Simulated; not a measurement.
Data:

InSb:
```
InSb
1.0
    4.60284     0.00000     0.00000
   -2.30142     3.98618     0.00000
    0.00000     0.00000    15.09362
In Sb
4 4
Direct
  0.66667   0.33333   0.99990
  0.00000   0.00000   0.25034
  0.33333   0.66667   0.49990
  0.00000   0.00000   0.75034
  0.66667   0.33333   0.18770
  0.00000   0.00000   0.43705
  0.33333   0.66667   0.68770
  0.00000   0.00000   0.93705
```

This is the PBEsol-relaxed structure.

### Question
All from the unnamed program at the PBEsol level (PAW), unless another level is named. Estimate the highest zone-centre frequency.

### Answer
175 cm^-1.

### Question
Give the bulk modulus (Birch–Murnaghan fit).

### Answer
42.6 GPa.

Space group P6_3mc. The start of the workflow was typed in or built on a structure type; neither database checked (COD, Materials Project) lists it. It is not the phase usual at ambient conditions (space group No. 216). Symmetry was held in the PBEsol relaxation; of distortions, only those at the zone centre were tested. As this level gives no gap, phonon frequencies hold no LO–TO term and depend on the k-mesh and smearing (Fermi–Dirac, 0.1 eV here). Scalar-relativistic: spin–orbit coupling is off unless named, which matters more the heavier the elements.

Potentials: the earlier of the program's two PAW sets. The files were generated under PBE; for other functionals the program regenerates the frozen cores, and for LDA and PBEsol the local potential too.
